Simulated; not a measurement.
A run. Input:

Input:
```yaml
crystal:
  lattice:
    - [2.0243768588, -5.0851854189, 0.0]
    - [2.0243768588, 5.0851854189, 0.0]
    - [0.0, 0.0, 3.8683964525]
  atoms:
    - { symbol: Sc, position: [0.1377470033, 0.8622529967, 0.75] }
    - { symbol: Sc, position: [0.8622529967, 0.1377470033, 0.25] }
    - { symbol: Ga, position: [0.419348836, 0.580651164, 0.75] }
    - { symbol: Ga, position: [0.580651164, 0.419348836, 0.25] }
kpoints:
  mp_grid: { grid: [11, 11, 11] }
  band_path:
    path:
      - [[0.0, 0.0, 0.0], [-0.5, 0.5, 0.0], [-0.2896195146, 0.7103804854, 0.0]]  # Γ-Y-C_0
      - [[0.2896195146, 0.2896195146, 0.0], [0.0, 0.0, 0.0], [0.0, 0.0, 0.5], [0.2896195146, 0.2896195146, 0.5]]  # Σ_0-Γ-Z-A_0
      - [[-0.2896195146, 0.7103804854, 0.5], [-0.5, 0.5, 0.5], [-0.5, 0.5, 0.0]]  # E_0-T-Y
      - [[0.0, 0.0, 0.0], [0.0, 0.5, 0.0], [0.0, 0.5, 0.5], [0.0, 0.0, 0.5], [-0.5, 0.5, 0.5]]  # Γ-S-R-Z-T
    npoints: 10
hamiltonian:
  xc: r2scan
  pseudopotentials: { kind: paw }
scf:
  n_extra_bands: 8
  convergence: { dr2_threshold: 0.0000000001 }
  occupations: { method: gaussian, width: 0.1 }
checkpoint: { write: metal.run }
output:
  forces: true
  stress: true
  eigenvalues: true
  cutoff_correction: 700 eV
  dos:
    e_range: [-15.0, 12.0]
    de: 0.05
    nscf_kmesh: { grid: [17, 17, 16] }
    projected: { site_lists: { cell: [Ga, Sc] } }
```

Output (shortened):

```
Pseudopotential: Sc, paw, valence charge 11
Pseudopotential: Ga, paw, valence charge 13
Functional definition: r2SCAN
Crystal: 4 atoms, lattice volume = 79.645 Å³
Basis set: ecut = 500 eV, 2019 PW (Γ), exchange–correlation on 160×160×120 points (64 copies of the dense FFT grid, shifted against one another)
Bands: 32, of which v1, the nominal top of the filled ones, is band 24 counted from 1 (23 counted from 0)
Symmetry: 8 space group operations
Space group: Cmcm (ITA 63), of the structure as read, at distance tolerance 4.3e-5 Å
k-points: 216 of 1331
SCF iter   1: F=—  HF=-11864.498988 eV  |F-HF|=—  |Δ(HF+E_count)|=         —  Δρ=1.35e-2  dr2=2.52e-1  dr2_τ=1.24e-2  ethr=1.77e-3  ⟨swp⟩=5.5  Hψ=24871  notcnv=0  defer=1
preconditioner: auto → Kerker (q_TF=auto, 2.507 Å⁻¹)
SCF iter   2: F=—  HF=-11864.503143 eV  |F-HF|=—  |Δ(HF+E_count)|=   4.16e-3  Δρ=4.90e-3  dr2=4.43e-2  dr2_τ=1.07e-3  ethr=5.25e-4  ⟨swp⟩=2.0  Hψ=13384  notcnv=0  defer=411
SCF iter   3: F=—  HF=-11864.496475 eV  |F-HF|=—  |Δ(HF+E_count)|=   6.67e-3  Δρ=2.75e-3  dr2=1.18e-2  dr2_τ=2.23e-4  ethr=9.24e-5  ⟨swp⟩=2.4  Hψ=10949  notcnv=0  defer=411
SCF iter   4: F=—  HF=-11864.495447 eV  |F-HF|=—  |Δ(HF+E_count)|=   1.03e-3  Δρ=1.14e-3  dr2=1.84e-3  dr2_τ=6.44e-5  ethr=2.45e-5  ⟨swp⟩=3.0  Hψ=10045  notcnv=0  defer=411
SCF iter   5: F=—  HF=-11864.495548 eV  |F-HF|=—  |Δ(HF+E_count)|=   1.01e-4  Δρ=3.21e-4  dr2=1.73e-4  dr2_τ=1.94e-6  ethr=3.83e-6  ⟨swp⟩=3.0  Hψ=11773  notcnv=0  defer=411
SCF iter   6: F=—  HF=-11864.495612 eV  |F-HF|=—  |Δ(HF+E_count)|=   6.47e-5  Δρ=9.61e-5  dr2=8.33e-6  dr2_τ=3.28e-7  ethr=3.60e-7  ⟨swp⟩=3.0  Hψ=11537  notcnv=0  defer=411
SCF iter   7: F=—  HF=-11864.495622 eV  |F-HF|=—  |Δ(HF+E_count)|=   9.13e-6  Δρ=3.72e-5  dr2=1.32e-6  dr2_τ=2.16e-8  ethr=1.73e-8  ⟨swp⟩=2.0  Hψ=9985  notcnv=0  defer=411
SCF iter   8: F=—  HF=-11864.495623 eV  |F-HF|=—  |Δ(HF+E_count)|=   1.86e-6  Δρ=7.82e-6  dr2=8.16e-8  dr2_τ=1.82e-9  ethr=2.75e-9  ⟨swp⟩=2.6  Hψ=11725  notcnv=0  defer=411
SCF iter  11: F=-11864.495623 eV  HF=-11864.495623 eV  |F-HF|=7.28e-12  |Δ(HF+E_count)|=  5.97e-10  Δρ=2.57e-7  dr2=7.31e-11  dr2_τ=2.05e-12  ethr=1.00e-12  ⟨swp⟩=8.4  Hψ=27297  notcnv=0
SCF 1 converged in 11 iterations: F = -11864.495623 eV  dr2 = 7.31e-11
NSCF: frozen V_eff on 114 k-points
NSCF: frozen V_eff on 729 k-points
SCF converged after 11 iterations
Free energy (F): -11864.495623 eV
Harris-Foulkes:  -11864.495623 eV  (|F-HF|=7.28e-12)
Internal energy: -11864.481152 eV  (E = F + TS)
E sigma→0 (E₀):  -11864.488388 eV
Entropy (-TS):   -0.014471 eV (-3.618 meV/atom)
Estimated correction to a cutoff of 700 eV: -0.007880 eV
Fermi energy:    10.217558 eV
--- Per-component energies (eV) ---
  E_band       = -397.785696
  E_kinetic    = 754.421197
  E_local      = -5415.161974  (includes V_loc(G=0)·N_el)
  E_nonlocal   = 1007.582974
  E_hartree    = 2357.015579
  E_xc         = -329.028289
  E_vxc        = -408.239412  (∫ρ·V_xc dr)
  E_paw        = -5926.029395  (= ΣΔE_a)
  E_vpaw       = -1076.031282  (= ΣTr[D̂ρ^β])
  E_aug_tail   = -0.000072  (compensation charges beyond the density's cutoff)
  E_vtau       = 25.611605  (kinetic-family band-sum trace: ∫τ·v_τ [+ j·A + Jᵃ·Aᵃ] dr)
  E_ewald      = -4311.498049
  E_core_change = -1.783123  (= ΣΔE_core)
  E_smearing   = -0.014471  (= −TS)
  E_closure    = 0.000000  (closes the sum)
  Σ components = -11864.495623   (vs F -11864.495623, Δ=0.00e0)
  [band-id]    e_kinetic+e_local+e_nonlocal+2·e_hartree+e_vxc+e_vpaw+e_augmentation_tail+e_vtau = -397.785805   (vs E_band -397.785696, Δ=-1.09e-4)
--- Forces (eV/Å), atoms counted from 1 ---
  atom   1  Sc     0.00000000    -0.00037725     0.00000000
  atom   2  Sc     0.00000000     0.00037725     0.00000000
  atom   3  Ga     0.00000000    -0.00084378     0.00000000
  atom   4  Ga     0.00000000     0.00084378     0.00000000
  max |Σ_I F_I| component: 2.78e-17 eV/Å
--- Stress (GPa, compression-positive) ---
        0.000196       0.000000       0.000000
        0.000000      -0.004209       0.000000
        0.000000       0.000000       0.005795
  P = ⅓ Tr σ = 0.0006 GPa (0.006 kbar)
--- Band table (eV; the first three rows and the last of 216) ---
  k-point 0: bands = ["-41.5049", "-41.4816", "-19.2154", "-19.1459", "-19.1242", "-19.1196", "-19.0686", "-19.0490", "-4.6208", "-4.5356", "-4.4555", "-4.4368", "-4.3592", "-4.2535", "-4.2421", "-4.2261", "-4.1969", "-4.0986", "0.6496", "5.6307", "8.1939", …
  k-point 1: bands = ["-41.5042", "-41.4819", "-19.2122", "-19.1451", "-19.1244", "-19.1217", "-19.0712", "-19.0540", "-4.6194", "-4.5228", "-4.4543", "-4.4361", "-4.3651", "-4.2484", "-4.2411", "-4.2256", "-4.2036", "-4.1035", "0.7408", "5.6610", "8.2571", …
  k-point 2: bands = ["-41.5024", "-41.4828", "-19.2029", "-19.1432", "-19.1271", "-19.1250", "-19.0789", "-19.0674", "-4.6116", "-4.4898", "-4.4526", "-4.4341", "-4.3787", "-4.2381", "-4.2373", "-4.2241", "-4.2229", "-4.1175", "1.0131", "5.6811", "8.3646", …
  k-point 215: bands = ["-41.4912", "-41.4907", "-19.2041", "-19.1999", "-19.1359", "-19.1280", "-19.0664", "-19.0634", "-4.5274", "-4.4943", "-4.4238", "-4.4177", "-4.3503", "-4.3128", "-4.2243", "-4.2218", "-4.2069", "-4.1898", "3.3414", "4.1807", "6.5369", …
```

Cost: very roughly 4 core-minutes on shared cores.

The workflow started from a Materials Project entry (that database holds measured and hypothetical structures alike); the Crystallography Open Database files this formula in space group No. 63, but the cells were not matched. Its standing as an ambient phase is unchecked. Symmetry was held in the r²SCAN relaxation; its stability against distortions is not shown here. No spin polarisation was allowed. Scalar-relativistic: spin–orbit coupling is off unless named, which matters more the heavier the elements.

Potentials: the later of the program's two PAW sets.

The program is a plane-wave DFT code.
